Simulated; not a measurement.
CsI (CsCl type, space group No. 221) under volume change, PBE in a plane-wave PAW code, scaled uniformly.

```
V (Å³/atom)  E − E(relaxed) (meV/atom)     P (GPa)  gap on the k-mesh (eV)
-----------  -------------------------  ----------  ----------------------
46.234                            15.3        1.18                    3.99
47.759                             6.4        0.71                    3.88
49.283                             1.5        0.32                    3.78
50.807                             0.0        0.00                    3.69
52.331                      (withheld)  (withheld)              (withheld)
53.855                             5.0       -0.50                    3.52
55.380                      (withheld)  (withheld)              (withheld)
```

Fill in the missing entries.


- 52.331, E − E(relaxed) (meV/atom): 1.3
- 52.331, P (GPa): -0.27
- 52.331, gap on the k-mesh (eV): 3.60
- 55.380, E − E(relaxed) (meV/atom): 10.6
- 55.380, P (GPa): -0.68
- 55.380, gap on the k-mesh (eV): 3.45

What does a third-order Birch–Murnaghan fit give for V₀, B₀ and B′?

V₀ = 50.81 Å³/atom, B₀ = 9.9 GPa, B′ = 5.1.

How does the gap respond to pressure near equilibrium?

dE_g/d ln V ≈ -3.0 eV, so dE_g/dP = −(dE_g/d ln V)/B₀ ≈ 300 meV/GPa (for the gap sampled on this mesh).

Space group Pm-3m (CsCl type). Symmetry was held in the PBE relaxation. Spin–orbit coupling is left out wherever it is not named.

Potentials: the later of the program's two PAW sets.
